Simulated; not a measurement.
Phonons of a relaxed structure of Ba by density-functional perturbation theory (low response-accuracy setting, no LO–TO term) at Γ and zone-boundary points with q components 0 or ½ of the primitive reciprocal vectors. These are PBE (plane waves to 420 eV, PAW, scalar-relativistic) values and carry that method's errors. Γ-centred k-mesh 14×14×14, Fermi–Dirac smearing 0.05 eV. The values are rounded to 5 cm⁻¹; in metals and narrow-gap cells they move by 10 % and more with mesh and smearing.

```xyz
1
Lattice="-2.5100 2.5100 2.5100 2.5100 -2.5100 2.5100 2.5100 2.5100 -2.5100" Properties=species:S:1:pos:R:3 pbc="T T T"
Ba     0.0000     0.0000     0.0000
```

Space group Im-3m (No. 229), bcc (W type).

```csv
q,wavenumbers (cm⁻¹; i marks imaginary)
Γ,0 (×3)
"N (½, 0, 0)","25, 50, 75"
"H (½, ½, ½)",75 (×3)
```

Question: What do these wavenumbers say about the structure?

Answer: No instability shows at these points (nothing beyond 15i cm⁻¹, the threshold used here). Other wavevectors were not sampled, so this does not prove stability.

No spin polarisation in the result.
